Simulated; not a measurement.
In the unnamed program at the LDA level (PAW), Ge in the β-Sn type structure (I4_1/amd) relaxes to a = 5.070 Å, c = 2.784 Å.

Electronic character: metallic (no gap).

The bulk modulus is 84.2 GPa. The highest mode at Γ lies at 180 cm^-1.

This is a known high-pressure phase of the composition, computed here at zero pressure and temperature. The cell was relaxed with LDA under the symmetry of its start; of distortions, only those at the zone centre were tested. As this level gives no gap, phonon frequencies hold no LO–TO term and depend on the k-mesh and smearing (Fermi–Dirac, 0.1 eV here). Scalar-relativistic: spin–orbit coupling is off unless named, which matters more the heavier the elements.

Potentials: the later of the program's two PAW sets.
